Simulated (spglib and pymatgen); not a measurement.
# CoAs3: one structure

```yaml
crystal:
  lattice:
    - [-4.09909, 4.09909, 4.09909]
    - [4.09909, -4.09909, 4.09909]
    - [4.09909, 4.09909, -4.09909]
  atoms:
    - { symbol: Co, position: [0.50000, 0.00000, 0.00000] }
    - { symbol: Co, position: [0.00000, 0.50000, 0.00000] }
    - { symbol: Co, position: [0.50000, 0.50000, 0.50000] }
    - { symbol: Co, position: [0.00000, 0.00000, 0.50000] }
    - { symbol: As, position: [0.49227, 0.34145, 0.15082] }
    - { symbol: As, position: [0.50773, 0.65855, 0.84918] }
    - { symbol: As, position: [0.19063, 0.34145, 0.84918] }
    - { symbol: As, position: [0.80937, 0.65855, 0.15082] }
    - { symbol: As, position: [0.15082, 0.49227, 0.34145] }
    - { symbol: As, position: [0.84918, 0.50773, 0.65855] }
    - { symbol: As, position: [0.84918, 0.19063, 0.34145] }
    - { symbol: As, position: [0.15082, 0.80937, 0.65855] }
    - { symbol: As, position: [0.34145, 0.15082, 0.49227] }
    - { symbol: As, position: [0.65855, 0.84918, 0.50773] }
    - { symbol: As, position: [0.34145, 0.84918, 0.19063] }
    - { symbol: As, position: [0.65855, 0.15082, 0.80937] }
```

**Question.** Give the reciprocal lattice vectors (with 2π) and the volume of the Brillouin zone.

**Answer.** rows in 1/Å:
```
0.0000  0.7664  0.7664
0.7664  0.0000  0.7664
0.7664  0.7664  0.0000
```

Zone volume 0.9004 Å⁻³.

**Question.** Reduce the Γ-centred 4×4×4 Monkhorst–Pack mesh by symmetry and time reversal: how many points are left?

**Answer.** 8 of 64.

**Question.** Which high-symmetry points and path would a band plot use?

**Answer.** One answer among several that fit: the path of Hinuma et al. (seekpath, lattice type cI1): Γ–H, H–N, N–Γ, Γ–P, P–H, P–N.

```csv
point,k1,k2,k3
Γ,0.0000,0.0000,0.0000
H,0.5000,-0.5000,0.5000
N,0.0000,0.0000,0.5000
P,0.2500,0.2500,0.2500
```

The structure is the DFT-relaxed one (GGA, GGA+U or r2SCAN) of Materials Project entry mp-452. Analysis: spglib and pymatgen, 0.01 Å.
